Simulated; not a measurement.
Input file for the program:

Input:
```yaml
crystal:
  lattice:
    - [1.3809360381, 0.7972837933, 6.6823013086]
    - [-1.3809360381, 0.7972837933, 6.6823013086]
    - [0.0, -1.5945675867, 6.6823013086]
  atoms:
    - { symbol: Re, position: [0.0, 0.0, 0.0] }
    - { symbol: Re, position: [0.2223534196, 0.2223534196, 0.2223534196] }
    - { symbol: Re, position: [0.7776465804, 0.7776465804, 0.7776465804] }
kpoints:
  mp_grid: { grid: [17, 17, 17] }
hamiltonian:
  xc: r2scan
  pseudopotentials: { kind: paw }
scf:
  occupations: { method: gaussian, width: 0.1 }
relax:
  f_tol: 0.01
  max_steps: 60
  cell: { stress_tol: 0.015 }
output: { eigenvalues: true }
```

Output (shortened):

```
basis.fft_grid_basis auto: the FFT boxes are laid along the combinations [[1, 0, -1], [0, 1, -1], [0, 0, 1]] of the cell's own vectors, 2.762, 2.762 and 6.870 …
Pseudopotential: Re, paw, valence charge 15
Functional definition: r2SCAN
Crystal: 3 atoms, lattice volume = 44.143 Å³
Basis set: ecut = 500 eV, 1111 PW (Γ), FFT grids on a1−a3, a2−a3, a3, exchange–correlation on 96×96×216 points (64 copies of the dense FFT grid, shifted against one another)
Bands: 27, of which v1, the nominal top of the filled ones, is band 23 counted from 1 (22 counted from 0)
Symmetry: 12 space group operations
Space group: R-3m (ITA 166), of the structure as read, at distance tolerance 3.5e-5 Å
k-points: 489 of 4913
SCF iter   1: F=—  HF=-32642.357350 eV  |F-HF|=—  |Δ(HF+E_count)|=         —  Δρ=9.91e-3  dr2=1.94e-2  dr2_τ=2.50e-1  ethr=1.77e-3  ⟨swp⟩=5.4  Hψ=51365  notcnv=0
preconditioner: auto → Kerker (q_TF=auto, 2.737 Å⁻¹)
SCF iter   2: F=—  HF=-32642.408922 eV  |F-HF|=—  |Δ(HF+E_count)|=   5.16e-2  Δρ=5.89e-3  dr2=6.19e-3  dr2_τ=7.60e-4  ethr=4.32e-5  ⟨swp⟩=2.0  Hψ=22314  notcnv=0
SCF iter   3: F=—  HF=-32642.413639 eV  |F-HF|=—  |Δ(HF+E_count)|=   4.72e-3  Δρ=7.58e-4  dr2=1.27e-4  dr2_τ=2.07e-5  ethr=1.38e-5  ⟨swp⟩=2.7  Hψ=23410  notcnv=0
SCF iter   4: F=—  HF=-32642.413766 eV  |F-HF|=—  |Δ(HF+E_count)|=   1.27e-4  Δρ=1.52e-4  dr2=7.05e-6  dr2_τ=2.85e-6  ethr=2.82e-7  ⟨swp⟩=2.0  Hψ=18338  notcnv=0
SCF iter   5: F=—  HF=-32642.413770 eV  |F-HF|=—  |Δ(HF+E_count)|=   4.41e-6  Δρ=3.05e-5  dr2=5.46e-7  dr2_τ=6.54e-8  ethr=1.57e-8  ⟨swp⟩=2.7  Hψ=23889  notcnv=0
SCF iter   6: F=—  HF=-32642.413770 eV  |F-HF|=—  |Δ(HF+E_count)|=   9.19e-8  Δρ=1.67e-5  dr2=3.76e-7  dr2_τ=6.08e-8  ethr=2.22e-10  ⟨swp⟩=5.9  Hψ=52060  notcnv=0
SCF iter   7: F=-32642.413770 eV  HF=-32642.413770 eV  |F-HF|=6.51e-10  |Δ(HF+E_count)|=   1.79e-8  Δρ=4.23e-6  dr2=8.42e-9  dr2_τ=2.51e-9  ethr=2.22e-10  ⟨swp⟩=3.0  Hψ=44428  notcnv=0
SCF 1 converged in 7 iterations: F = -32642.413770 eV  dr2 = 8.42e-9
relax step   1: F+E_penalty+E_count = -32642.41377008 eV  Δ(F+E_penalty+E_count) = +0.000e0 eV  max|allowed force component| = 4.252e-3 eV/Å  Δτ_max = 0.0000 Å  P = -0.162 GPa  Ω = 44.143 Å³  (7 SCF iters, dr2 threshold 1.00e-7 eV, accepted)
Crystal: 3 atoms, lattice volume = 44.072 Å³
Basis set: ecut = 500 eV, 1099 PW (Γ), FFT grids on a1−a3, a2−a3, a3, exchange–correlation on 96×96×216 points (64 copies of the dense FFT grid, shifted against one another)
iter 1 solved again at ethr=9.99e-8 eV; its pass at ethr=3.10e-3 eV (dr2=4.49e-5 eV) is discarded
SCF iter   1: F=—  HF=-32642.413328 eV  |F-HF|=—  |Δ(HF+E_count)|=         —  Δρ=3.89e-4  dr2=5.49e-5  dr2_τ=6.22e-4  ethr=9.99e-8  ⟨swp⟩=3.0  Hψ=69757  notcnv=0
preconditioner: auto → Kerker (q_TF=auto, 2.738 Å⁻¹)
SCF iter   2: F=—  HF=-32642.413692 eV  |F-HF|=—  |Δ(HF+E_count)|=   3.64e-4  Δρ=1.86e-4  dr2=9.98e-6  dr2_τ=1.32e-6  ethr=9.99e-8  ⟨swp⟩=2.0  Hψ=23144  notcnv=0
SCF iter   3: F=—  HF=-32642.413692 eV  |F-HF|=—  |Δ(HF+E_count)|=   4.49e-7  Δρ=6.67e-5  dr2=1.77e-6  dr2_τ=2.67e-7  ethr=2.22e-8  ⟨swp⟩=2.2  Hψ=17326  notcnv=0
SCF iter   4: F=—  HF=-32642.413692 eV  |F-HF|=—  |Δ(HF+E_count)|=   1.26e-7  Δρ=2.04e-5  dr2=3.04e-7  dr2_τ=5.69e-8  ethr=3.94e-9  ⟨swp⟩=2.2  Hψ=17499  notcnv=0
SCF iter   5: F=-32642.413692 eV  HF=-32642.413692 eV  |F-HF|=3.12e-9  |Δ(HF+E_count)|=   2.97e-8  Δρ=8.33e-6  dr2=2.05e-8  dr2_τ=2.24e-9  ethr=4.99e-10  ⟨swp⟩=4.2  Hψ=42981  notcnv=0
SCF 2 converged in 5 iterations: F = -32642.413692 eV  dr2 = 2.05e-8
relax step   2: F+E_penalty+E_count = -32642.41369214 eV  Δ(F+E_penalty+E_count) = +7.794e-5 eV  max|allowed force component| = 1.330e-3 eV/Å  Δτ_max = 0.0004 Å  P = +0.461 GPa  Ω = 44.072 Å³  energy of the carried Pulay correction = +1.661e-5 eV  (5 SCF …
Crystal: 3 atoms, lattice volume = 44.124 Å³
iter 1 solved again at ethr=3.23e-8 eV; its pass at ethr=3.10e-3 eV (dr2=1.45e-5 eV) is discarded
SCF iter   1: F=—  HF=-32642.413659 eV  |F-HF|=—  |Δ(HF+E_count)|=         —  Δρ=2.26e-4  dr2=1.77e-5  dr2_τ=2.51e-4  ethr=3.23e-8  ⟨swp⟩=3.0  Hψ=70258  notcnv=0
preconditioner: auto → Kerker (q_TF=auto, 2.737 Å⁻¹)
SCF iter   2: F=—  HF=-32642.413820 eV  |F-HF|=—  |Δ(HF+E_count)|=   1.61e-4  Δρ=1.09e-4  dr2=3.07e-6  dr2_τ=4.80e-7  ethr=3.23e-8  ⟨swp⟩=2.0  Hψ=23585  notcnv=0
SCF iter   3: F=—  HF=-32642.413820 eV  |F-HF|=—  |Δ(HF+E_count)|=   3.32e-7  Δρ=4.00e-5  dr2=6.48e-7  dr2_τ=1.08e-7  ethr=6.82e-9  ⟨swp⟩=2.2  Hψ=17314  notcnv=0
SCF iter   4: F=—  HF=-32642.413820 eV  |F-HF|=—  |Δ(HF+E_count)|=   2.49e-8  Δρ=1.22e-5  dr2=8.93e-8  dr2_τ=1.82e-8  ethr=1.44e-9  ⟨swp⟩=2.2  Hψ=17000  notcnv=0
SCF iter   5: F=—  HF=-32642.413820 eV  |F-HF|=—  |Δ(HF+E_count)|=   8.85e-9  Δρ=4.88e-6  dr2=8.07e-9  dr2_τ=8.17e-10  ethr=1.98e-10  ⟨swp⟩=2.0  Hψ=16023  notcnv=0
SCF iter   6: F=—  HF=-32642.413820 eV  |F-HF|=—  |Δ(HF+E_count)|=    0.00e0  Δρ=9.39e-7  dr2=3.43e-10  dr2_τ=2.97e-11  ethr=1.79e-11  ⟨swp⟩=2.6  Hψ=19663  notcnv=0
SCF iter   7: F=—  HF=-32642.413820 eV  |F-HF|=—  |Δ(HF+E_count)|=  1.46e-11  Δρ=3.25e-7  dr2=3.45e-11  dr2_τ=9.69e-12  ethr=1.00e-12  ⟨swp⟩=2.2  Hψ=22678  notcnv=0
SCF iter   8: F=—  HF=-32642.413820 eV  |F-HF|=—  |Δ(HF+E_count)|=  1.09e-11  Δρ=1.03e-7  dr2=3.83e-12  dr2_τ=3.25e-13  ethr=1.00e-12  ⟨swp⟩=1.0  Hψ=13203  notcnv=0
SCF iter   9: F=-32642.413820 eV  HF=-32642.413820 eV  |F-HF|=7.28e-12  |Δ(HF+E_count)|=  1.09e-11  Δρ=2.98e-8  dr2=3.23e-13  dr2_τ=2.73e-14  ethr=1.00e-12  ⟨swp⟩=5.0  Hψ=52198  notcnv=0
the search or the solves at the SCF's close seem to have found levels that the self-consistency loop had missed (the run counts 1) …
SCF 3 converged in 9 iterations: F = -32642.413820 eV  dr2 = 3.23e-13
relax step   3: F+E_penalty+E_count = -32642.41382001 eV  Δ(F+E_penalty+E_count) = -4.993e-5 eV  max|allowed force component| = 1.542e-3 eV/Å  Δτ_max = 0.0002 Å  P = +0.001 GPa  Ω = 44.124 Å³  energy of the carried Pulay correction = +4.438e-6 eV  (9 SCF iters, accepted)
Crystal: 3 atoms, lattice volume = 44.124 Å³
iter 1 solved again at ethr=1.88e-8 eV; its pass at ethr=3.10e-3 eV (dr2=8.48e-6 eV) is discarded
SCF iter   1: F=—  HF=-32642.413816 eV  |F-HF|=—  |Δ(HF+E_count)|=         —  Δρ=1.83e-6  dr2=2.59e-10  dr2_τ=1.87e-9  ethr=1.88e-8  ⟨swp⟩=3.9  Hψ=91995  notcnv=0
preconditioner: auto → Kerker (q_TF=auto, 2.737 Å⁻¹)
SCF iter   2: F=—  HF=-32642.413815 eV  |F-HF|=—  |Δ(HF+E_count)|=   8.98e-7  Δρ=8.88e-7  dr2=5.78e-11  dr2_τ=6.02e-11  ethr=1.00e-12  ⟨swp⟩=3.0  Hψ=29892  notcnv=0
SCF iter   3: F=—  HF=-32642.413815 eV  |F-HF|=—  |Δ(HF+E_count)|=  4.37e-11  Δρ=4.32e-7  dr2=1.22e-11  dr2_τ=1.22e-11  ethr=1.00e-12  ⟨swp⟩=1.0  Hψ=13203  notcnv=0
SCF iter   4: F=-32642.413815 eV  HF=-32642.413815 eV  |F-HF|=1.82e-11  |Δ(HF+E_count)|=  3.64e-12  Δρ=3.00e-8  dr2=8.75e-13  dr2_τ=2.34e-13  ethr=1.00e-12  ⟨swp⟩=5.6  Hψ=57115  notcnv=0
SCF 4 converged in 4 iterations: F = -32642.413815 eV  dr2 = 8.75e-13
relax step   4: F+E_penalty+E_count = -32642.41381477 eV  Δ(F+E_penalty+E_count) = +5.240e-6 eV  max|allowed force component| = 1.542e-3 eV/Å  Δτ_max = 0.0000 Å  P = +0.001 GPa  Ω = 44.124 Å³  stress off target by 3.32e-3 GPa  SCF on the basis re-selected at …
basis re-selected at this cell: Δ(F+E_penalty+E_count) = +5.240e-6 eV, ΔP =  0.000 GPa vs the last step
the relaxation is at rest under the 12 symmetry operations that the run kept from its start: a minimum is not shown …
SCF converged after 4 iterations
Stability not checked: this state was not tested for a lower state beside it, because too few of the mixer's solves of this state at the end of the SCF gave a …
Free energy (F): -32642.413815 eV
Harris-Foulkes:  -32642.413815 eV  (|F-HF|=1.82e-11)
Internal energy: -32642.402416 eV  (E = F + TS)
E sigma→0 (E₀):  -32642.408116 eV
Entropy (-TS):   -0.011398 eV (-3.799 meV/atom)
Fermi energy:    23.901142 eV
--- Per-component energies (eV) ---
  E_band       = -261.255864
  E_kinetic    = 1625.716760
  E_local      = -2274.777947  (includes V_loc(G=0)·N_el)
  E_nonlocal   = 147.898767
  E_hartree    = 817.468454
  E_xc         = -1161.085400
  E_vxc        = -1022.569084  (∫ρ·V_xc dr)
  E_paw        = -26067.489348  (= ΣΔE_a)
  E_vpaw       = -425.829674  (= ΣTr[D̂ρ^β])
  E_aug_tail   = -0.000102  (compensation charges beyond the density's cutoff)
  E_vtau       = 53.368509  (kinetic-family band-sum trace: ∫τ·v_τ [+ j·A + Jᵃ·Aᵃ] dr)
  E_ewald      = -5728.720989
  E_core_change = -1.412612  (= ΣΔE_core)
  E_smearing   = -0.011398  (= −TS)
  E_closure    = 0.000000  (closes the sum)
  Σ components = -32642.413815   (vs F -32642.413815, Δ=0.00e0)
  [band-id]    e_kinetic+e_local+e_nonlocal+2·e_hartree+e_vxc+e_vpaw+e_augmentation_tail+e_vtau = -261.255862   (vs E_band -261.255864, Δ=2.23e-6)
--- Forces (eV/Å), atoms counted from 1 ---
  atom   1  Re     0.00000000     0.00000000     0.00000000
  atom   2  Re     0.00000000     0.00000000    -0.00154182
  atom   3  Re     0.00000000     0.00000000     0.00154182
  max |Σ_I F_I| component: 2.17e-19 eV/Å
--- Stress (GPa, compression-positive) ---
        0.000311       0.000000       0.000000
        0.000000       0.000311       0.000000
        0.000000       0.000000       0.003315
  P = ⅓ Tr σ = 0.0013 GPa (0.013 kbar)
--- Band table (eV; the first three rows and the last of 489) ---
  k-point 0: bands = ["-57.9425", "-57.8337", "-57.7974", "-19.5660", "-19.5206", "-18.7253", "-18.7253", "-18.6472", "-18.6472", "-18.5287", "-18.5287", "-18.5179", "13.4558", "16.6860", "16.7435", "21.8934", "21.8934", "21.9540", "21.9731", "22.2045", …
  k-point 1: bands = ["-57.9389", "-57.8314", "-57.7950", "-19.5692", "-19.5062", "-18.7554", "-18.7345", "-18.6748", "-18.6563", "-18.5645", "-18.5340", "-18.5239", "13.6089", "16.8181", "16.9067", "21.4770", "21.6366", "21.8764", "22.0068", "22.0674", …
  k-point 2: bands = ["-57.9284", "-57.8246", "-57.7882", "-19.5682", "-19.4791", "-18.8414", "-18.7608", "-18.7495", "-18.6823", "-18.6654", "-18.5492", "-18.5414", "14.0521", "17.1914", "17.3611", "20.7685", "21.0601", "21.5297", "21.8452", "22.3255", …
  k-point 488: bands = ["-57.9264", "-57.8621", "-57.7768", "-19.8481", "-18.9038", "-18.8749", "-18.7725", "-18.7543", "-18.6207", "-18.6098", "-18.5761", "-18.5608", "14.8230", "14.9489", "17.0212", "21.3141", "21.4951", "21.8226", "22.0652", "22.2742", …
--- Relaxed structure (3 steps of the walk, 2 accepted, 1 SCFs on fresh bases) ---
  F+E_penalty+E_count = -32642.41381477 eV   max|allowed force component| = 1.542e-3 eV/Å   (the final SCF, on the basis selected at the relaxed cell)
  cell:  # Å, volume = 44.1244 Å³
    - [1.3803209569933086, 0.7969286760714935, 6.685403892470767]
    - [-1.3803209569933086, 0.7969286760714935, 6.685403892470767]
    - [0.0, -1.5938573521930108, 6.685403892464803]
  atoms:
    - { symbol: Re, position: [0.0, 0.0, 0.0] }
    - { symbol: Re, position: [0.22234227710359486, 0.22234227710359486, 0.22234227710359486] }
    - { symbol: Re, position: [0.7776577228964053, 0.7776577228964053, 0.7776577228964053] }
```

Cost: very roughly 3 core-minutes on shared cores.

The first step of the workflow began from a Materials Project structure, measured or hypothetical; the Crystallography Open Database copy checked does not list it. It is not the phase usual at ambient conditions (space group No. 194). The r²SCAN relaxation kept the symmetry of its start; whether a distortion lowers the energy is not shown. No spin polarisation was allowed. Scalar-relativistic: spin–orbit coupling is off unless named, which matters more the heavier the elements.

Potentials: the later of the program's two PAW sets.

The program is a plane-wave DFT code.
